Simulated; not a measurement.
Gd:
```
Gd
1.0
   -2.02551     2.02551     2.02551
    2.02551    -2.02551     2.02551
    2.02551     2.02551    -2.02551
Gd
1
Direct
  0.00000   0.00000   0.00000
```
Starting moments (μB, in the order of the atoms Gd): 8.0.

Relaxed with r²SCAN+D4. Special points in fractions of this cell's reciprocal vectors: Γ (0.000, 0.000, 0.000); H (0.500, -0.500, 0.500); N (0.000, 0.000, 0.500); P (0.250, 0.250, 0.250).

List the band energies nearest the Fermi level at these points for r²SCAN+D4 in a plane-wave PAW code.

In eV from the Fermi level; about four levels below and three above (degenerate sets whole), none deeper than 8.9 eV; points with the same levels are listed once.

| k | below | above |
|---|---|---|
| Γ ↑ | -5.47 -5.47 -5.47 -5.44 | 1.35 1.35 1.35 |
| H ↑ | -5.46 -5.46 -5.46 -2.17 -2.17 | 5.53 5.53 5.53 |
| N ↑ | -5.48 -5.46 -2.66 -0.36 | 0.78 3.54 4.30 |
| P ↑ | -5.51 -5.51 -5.51 -0.56 -0.56 -0.56 | 4.44 4.44 5.47 |
| Γ ↓ | -3.94 | 1.48 1.48 1.48 |
| H ↓ | -1.01 -1.01 | 1.55 1.61 1.61 1.61 |
| N ↓ | -1.21 | 1.25 1.43 1.47 |
| P ↓ | – | 0.99 0.99 0.99 |

Space group Im-3m (bcc (W type)). The workflow started from an entry of the Crystallography Open Database (COD), which files this formula under 2 space groups. It is not the phase usual at ambient conditions (space group No. 194). Symmetry was held in the r²SCAN+D4 relaxation; whether a distortion lowers the energy is not shown. Spin order of the final state: ferromagnetic, chosen from 3 collinear starts compared on coarse meshes (ties went to the first, and starts can fall back to one state), not a proven ground state. Caveat: open 4f shells can settle in a state that is not the lowest. Other orbital occupations within this spin state were not tried. No Hubbard U is applied. The pairwise dispersion correction was not fitted to metals. Scalar-relativistic: spin–orbit coupling is off unless named, which matters more the heavier the elements.

Potentials: the later of the program's two PAW sets.
